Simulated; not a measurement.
**Profile along the Al–N line in AlN (rock salt)**

AlN (rock salt), conventional cell a = b = c = 4.0452 Å, α = β = γ = 90.00°. The calculation uses the primitive cell of 2 atoms, to which meshes and values per cell refer.

Fields along a shortest Al–N line of a {100} plane (2.02 Å), from Al to N, interpolated on the slice's grid (step about 0.1 Å). Calculation: PBEsol (plane waves to 420 eV, PAW, scalar-relativistic). k mesh 14×14×14. Near the nuclei the fields are pseudised (PAW); where an atom keeps semicore shells as valence, they peak there. AlN was placed on the given prototype; in this space group it isn't among the measured cells at hand, so whether it has been observed is unchecked; the measured ambient cells at hand have space group No. 186 or 216. AlN was relaxed with its symmetry unable to fall. The relaxation of AlN began in Pnma and ended in this group.

```tsv
distance from Al (Å)	valence electron density (e/Å³)	electron localisation function
0.00	0.05	x
0.20	0.06	x
0.40	0.08	0.01
0.61	0.16	0.15
0.81	0.32	0.64
1.01	0.52	0.80
1.21	0.90	0.84
1.41	1.68	0.83
1.62	2.97	0.64
1.82	3.62	x
2.02	3.53	x
```

x: too close to a nucleus for the ELF to mean much.

Density on the Al–N line (2.02 Å) at its midpoint: 0.52 e/Å³. ELF at that point: 0.80. ELF maximum in the middle third of the Al–N line: 0.84, 1.3 Å from Al.
